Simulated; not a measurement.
# Computed properties of HfSO

HfSO:
Space group P2₁3 (No. 198); a = 5.6453 Å, b = 5.6453 Å, c = 5.6453 Å, α = 90.00°, β = 90.00°, γ = 90.00°

```
atom  site  symmetry       x       y       z
----  ----  --------  ------  ------  ------
Hf      4a       .3.  0.3200  0.3200  0.3200
S       4a       .3.  0.5825  0.5825  0.5825
O       4a       .3.  0.9057  0.9057  0.9057
```

Space group P2_13 (No. 198); conventional cell a = 5.645 Å, b = 5.645 Å, c = 5.645 Å, α = 90.00°, β = 90.00°, γ = 90.00°.

Method: DFT-PBEsol with PAW potentials. The cell and atoms are relaxed at this level. Other levels are named where they apply.

**Cell and energy**

```json
{
  "volume_per_atom": "14.99 Å³",
  "density": "8.36 g/cm³",
  "Formation energy from the elements (no fitted shifts)": "-2.58 eV/atom"
}
```

**Electronic structure**

```json
{
  "band_gap": "2.75 eV (indirect)",
  "valence_band_maximum": "at Γ",
  "conduction_band_minimum": "on the Γ–R line, 79 % of the way from Γ (8 equivalent valleys)",
  "smallest_direct_gap_on_the_standard_path": "3.48 eV",
  "electron_effective_mass": "0.82, 0.89, 0.89 mₑ (principal values)",
  "Hole effective mass, band 3 of 3 at the edge": "0.27 along [100], 0.27 along [110], 0.28 along [111] (mₑ)",
  "HSE06 gap on the PBEsol cell": "3.99 eV",
  "Gap with spin–orbit coupling": "2.64 eV"
}
```

**Mechanics**

```json
{
  "Bulk modulus (Birch–Murnaghan fit)": "150 GPa",
  "Pressure derivative B′": "4.5"
}
```

The workflow started from a Materials Project entry (that database holds measured and hypothetical structures alike); the Crystallography Open Database copy checked does not list it. Whether it is the stable phase at ambient conditions was not checked. The PBEsol relaxation kept the symmetry of its start; whether a distortion lowers the energy is not shown. The run is not spin-polarised. The references are the lowest solids computed at this level, not always the standard phases (solids in place of the gases). Scalar-relativistic: spin–orbit coupling is off unless named, which matters more the heavier the elements.

Potentials: the later of the program's two PAW sets.
